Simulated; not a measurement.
ScF$_{3}$ (ReO3 type, Pm-3m), the unnamed program at the PBEsol level (PAW): ε∞ = 2.25, cell volume 65.03 Å³. Infrared-active transverse modes:

```tsv
ω_TO (cm⁻¹)	oscillator strength S_xx (e²/amu)
192.6	0.1850
448.1	0.5946
```

**Question.** Compute the static dielectric constant.

**Answer.** Each mode adds (4.921e7/V) S/ω²: 3.77, 2.24. So ε0 = 8.27.

The first step of the workflow began from a Materials Project structure, measured or hypothetical; the Crystallography Open Database files this formula in space group No. 221, but the cells were not matched. Whether it is the stable phase at ambient conditions was not checked. The cell was relaxed with PBEsol under the symmetry of its start; phonons on a q-mesh show no instability. No spin polarisation was allowed.

Potentials: the earlier of the program's two PAW sets. The files were generated under PBE; for other functionals the program regenerates the frozen cores, and for LDA and PBEsol the local potential too.
